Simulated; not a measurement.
input.yaml:

```yaml
crystal:
  lattice:
    - [3.7168538621, 0.0, 0.0]
    - [0.0, 3.7168538621, 0.0]
    - [0.0, 0.0, 3.7168538621]
  atoms:
    - { symbol: Ac, position: [0.0, 0.0, 0.0] }
    - { symbol: P, position: [0.5, 0.5, 0.5] }
basis:
  ecutwfc: 600
  ecutrho_ratio: 5
kpoints:
  mp_grid: { grid: [10, 10, 10] }
hamiltonian:
  xc: pbesol
scf:
  occupations: { method: gaussian, width: 0.05 }
output:
  forces: true
  stress: true
  eigenvalues: true
```

Launched as:
```sh
dft run input.yaml --threads 4 --pin off --max-ram 8192MiB --backend cpu --events-out ev --progress --plain --runs-dir out
```

The start was a prototype's sites filled with these elements, not a measured cell.

Output, machine lines left out:

```
Pseudopotentials: kind: paw
Pseudopotential: Ac, paw, valence charge 21, recommended cutoff 590 eV (normal), Ac.paw
Pseudopotential: P, paw, valence charge 5, recommended cutoff 420 eV (normal), P.paw
Crystal: 2 atoms, lattice volume = 51.348 Å³
Basis set: ecut = 600 eV, 1743 PW (Γ), exchange–correlation on 72×72×72 points (8 copies of the dense FFT grid, shifted against one another)
Bands: 17, of which v1, the nominal top of the filled ones, is band 13 counted from 1 (12 counted from 0)
Symmetry: 48 space group operations
Space group: Pm-3m (ITA 221), of the structure as read, at distance tolerance 3.7e-5 Å
k-points: 56 of 1000
Initial density: superposition of atomic densities (chi_scale 0.1, normalization cell, long waves kept (reshape's long-wave potential 0.00 eV rms))
Initial wavefunctions: pseudopotential atomic-orbital guess
Functional: x = pbesol(κ = 0.804, μ = 0.12346), c = pbesol(β = 0.046)
```

SCF trace (energy estimate counted from the last row):
```
iteration  ΔE (eV)  density residual (eV)
        1   -0.025                1.83e-1
        2   -0.008                8.02e-2
        3  2.2e-04                1.33e-3
        4  8.0e-06                8.73e-5
        5  2.0e-06                4.28e-6
        6    0.000                6.71e-8
```

```
SCF 1 converged in 6 iterations: F = -16600.727530 eV  dr2 = 6.71e-8
SCF converged after 6 iterations
Free energy (F): -16600.727530 eV
E sigma→0 (E₀):  -16600.727195 eV
Entropy (-TS):   -0.000668 eV (-0.334 meV/atom)
Fermi energy:    13.615214 eV
--- Forces (eV/Å), atoms counted from 1 ---
  atom   1  Ac     0.00000000     0.00000000     0.00000000
  atom   2  P      0.00000000     0.00000000     0.00000000
--- Stress (GPa, compression-positive) ---
       -0.139633       0.000000       0.000000
        0.000000      -0.139633       0.000000
        0.000000       0.000000      -0.139633
  P = ⅓ Tr σ = -0.1396 GPa (-1.396 kbar)
```

In short (PBEsol): pressure -0.1 GPa, gap on the mesh zero (metallic).

Run time: 2 s on 4 threads of AMD EPYC 7R43 64-Core Processor (Zen 3), on a shared host, peak memory 0.53 GiB.

No spin–orbit coupling, a notable omission for heavy elements.
